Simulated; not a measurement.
Starting cell, Au (hcp, Mg type):

```xyz
2
Lattice="2.8370 0.0000 0.0000 -1.4185 2.4569 0.0000 0.0000 0.0000 4.7620" Properties=species:S:1:pos:R:3 pbc="T T T"
Au     0.0000     1.6379     1.1905
Au     1.4185     0.8190     3.5715
```

A phonon eigenvector at Γ is frozen into this cell: atom i moves by Q times the vector below, so Q is the largest atomic displacement, in Å. The cell is held. It is one choice among 2 degenerate patterns.

```
atom      x       y      z
----  -----  ------  -----
Au1   0.000  -1.000  0.000
Au2   0.000   1.000  0.000
```

These are LDA (plane waves to 420 eV, PAW, scalar-relativistic) values and carry that method's errors. k mesh 19×19×10 (Γ-centred), Fermi-Dirac smearing 0.05 eV. Energies are smeared free energies. With partly filled bands, energies and forces of such displacements shift with the k mesh and the smearing. Au was relaxed with its symmetry unable to fall. Spin-orbit coupling is left out, though Au is heavy. The relaxation of Au began in Cmcm and ended in this group. This is one of several known forms of Au; the measured ambient cells at hand have space group No. 225. ΔE is measured from the undisplaced structure. The last digit holds for this mesh only.

```json
[
 {"Q (Å)": "-0.1000", "ΔE (meV/cell)": "16.09"},
 {"Q (Å)": "-0.0833", "ΔE (meV/cell)": "10.62"},
 {"Q (Å)": "-0.0667", "ΔE (meV/cell)": "6.46"},
 {"Q (Å)": "-0.0500", "ΔE (meV/cell)": "3.46"},
 {"Q (Å)": "-0.0333", "ΔE (meV/cell)": "withheld"},
 {"Q (Å)": "-0.0167", "ΔE (meV/cell)": "0.35"},
 {"Q (Å)": "0.0000", "ΔE (meV/cell)": "0.00"},
 {"Q (Å)": "0.0167", "ΔE (meV/cell)": "0.32"},
 {"Q (Å)": "0.0333", "ΔE (meV/cell)": "1.19"},
 {"Q (Å)": "0.0500", "ΔE (meV/cell)": "2.51"},
 {"Q (Å)": "0.0667", "ΔE (meV/cell)": "4.16"},
 {"Q (Å)": "0.0833", "ΔE (meV/cell)": "6.02"},
 {"Q (Å)": "0.1000", "ΔE (meV/cell)": "8.00"}
]
```

Question: Fit a polynomial form (powers 2, 3, 4) to the given rows and predict ΔE at Q = -0.0333.

Answer: Least squares on the 12 given rows: ΔE = (1188)·Q² + (-4016)·Q³ + (1660)·Q⁴, in meV/cell with Q in Å; root-mean-square residual 0.026 meV/cell. At -0.0333 the fit gives 1.47 meV/cell; the calculation gives 1.47 meV/cell, the same to the digits shown. The quadratic term alone would give 1.32 meV/cell.

(For displaced atoms, the force is minus the slope of the energy, and its curvature is a force constant, which sets phonon frequencies.)
